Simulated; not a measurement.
GaSe:
Space group P6₃/mmc (No. 194); a = b = 3.772 Å, c = 16.693 Å, α = β = 90.00°, γ = 120.00°

```csv
atom,site,symmetry,x,y,z
Ga,4f,3m.,0.3333,0.6667,0.1769
Se,4f,3m.,0.6667,0.3333,0.1079
```

Relaxed with r²SCAN.

**Question.** Which orbitals make up the states near the band edges in plane-wave PAW r²SCAN?

**Answer.** Top 1 eV of the valence band: Se 4p 68 %, Ga 4p 21 %, Ga 4s 7 %. Bottom 1 eV of the conduction band: Ga 4p 38 %, Se 4p 31 %, Ga 4s 18 %, Se 4s 6 %, outside the projected shells 7 %. Projections are on Löwdin-orthogonalised atomic valence shells; empty p or d shells of many metals are not among them.

**Question.** Tabulate the density of states.

**Answer.** States/eV per cell of 8 atoms, in 0.25 eV bins, energy from the valence-band maximum.

| E (eV) | total | Se 4p | Ga 4p | Ga 4s |
|---|---|---|---|---|
| -7.85 | 0.00 | 0.00 | 0.00 | 0.00 |
| -7.60 | 0.91 | 0.33 | 0.05 | 0.51 |
| -7.35 | 5.59 | 1.92 | 0.24 | 3.23 |
| -7.10 | 2.72 | 0.83 | 0.20 | 1.47 |
| -6.85 | 4.97 | 1.16 | 0.97 | 2.22 |
| -6.60 | 2.47 | 0.70 | 0.56 | 0.93 |
| -6.35 | 4.54 | 2.31 | 0.62 | 1.50 |
| -6.10 | 2.15 | 1.10 | 0.27 | 0.67 |
| -5.85 | 1.41 | 0.72 | 0.16 | 0.42 |
| -5.60 | 1.16 | 0.59 | 0.12 | 0.34 |
| -5.35 | 0.95 | 0.49 | 0.09 | 0.28 |
| -5.10 | 0.88 | 0.45 | 0.07 | 0.26 |
| -4.85 | 0.81 | 0.42 | 0.05 | 0.24 |
| -4.60 | 1.24 | 0.69 | 0.20 | 0.24 |
| -4.35 | 2.43 | 1.43 | 0.42 | 0.40 |
| -4.10 | 5.60 | 3.36 | 1.70 | 0.33 |
| -3.85 | 7.40 | 4.41 | 2.34 | 0.37 |
| -3.60 | 2.83 | 1.88 | 0.80 | 0.09 |
| -3.35 | 3.72 | 2.53 | 1.01 | 0.09 |
| -3.10 | 6.65 | 4.75 | 1.60 | 0.14 |
| -2.85 | 6.75 | 5.05 | 1.40 | 0.15 |
| -2.60 | 7.40 | 5.74 | 1.36 | 0.15 |
| -2.35 | 9.14 | 7.33 | 1.47 | 0.15 |
| -2.10 | 8.57 | 6.63 | 1.55 | 0.18 |
| -1.85 | 6.03 | 3.96 | 1.66 | 0.28 |
| -1.60 | 4.75 | 3.27 | 1.16 | 0.21 |
| -1.35 | 3.43 | 2.40 | 0.77 | 0.17 |
| -1.10 | 2.08 | 1.31 | 0.54 | 0.16 |
| -0.85 | 2.88 | 1.94 | 0.63 | 0.21 |
| -0.60 | 1.18 | 0.80 | 0.26 | 0.08 |
| -0.35 | 1.06 | 0.75 | 0.21 | 0.07 |
| -0.10 | 0.30 | 0.22 | 0.05 | 0.02 |
| 0.15 | 0.00 | 0.00 | 0.00 | 0.00 |
| 0.40 | 0.00 | 0.00 | 0.00 | 0.00 |
| 0.65 | 0.00 | 0.00 | 0.00 | 0.00 |
| 0.90 | 0.00 | 0.00 | 0.00 | 0.00 |
| 1.15 | 0.00 | 0.00 | 0.00 | 0.00 |
| 1.40 | 0.00 | 0.00 | 0.00 | 0.00 |
| 1.65 | 0.00 | 0.00 | 0.00 | 0.00 |
| 1.90 | 0.70 | 0.19 | 0.23 | 0.17 |
| 2.15 | 2.76 | 0.78 | 1.07 | 0.52 |
| 2.40 | 5.63 | 1.76 | 2.19 | 0.96 |
| 2.65 | 6.50 | 2.10 | 2.31 | 1.35 |
| 2.90 | 6.47 | 2.08 | 1.81 | 1.92 |
| 3.15 | 6.79 | 2.24 | 1.30 | 2.65 |
| 3.40 | 3.07 | 0.92 | 0.81 | 1.06 |
| 3.65 | 0.09 | 0.02 | 0.04 | 0.02 |
| 3.90 | 0.45 | 0.06 | 0.29 | 0.01 |
| 4.15 | 3.95 | 0.63 | 2.45 | 0.15 |
| 4.40 | 7.46 | 1.24 | 4.32 | 0.37 |
| 4.65 | 6.79 | 1.14 | 3.87 | 0.35 |
| 4.90 | 4.75 | 0.83 | 2.67 | 0.26 |
| 5.15 | 10.42 | 2.05 | 5.58 | 0.57 |
| 5.40 | 6.36 | 1.12 | 3.27 | 0.43 |
| 5.65 | 4.78 | 0.78 | 2.73 | 0.25 |
| 5.90 | 1.92 | 0.40 | 0.99 | 0.15 |
| 6.15 | 1.22 | 0.20 | 0.71 | 0.10 |
| 6.40 | 2.38 | 0.30 | 1.51 | 0.12 |

Space group P6_3/mmc. The cell was relaxed with r²SCAN under the symmetry of its start. A crystal of weakly bound layers computed without a dispersion correction: the cell and the soft elastic constants depend strongly on that. Spin–orbit coupling is left out wherever it is not named.

Potentials: the earlier of the program's two PAW sets.
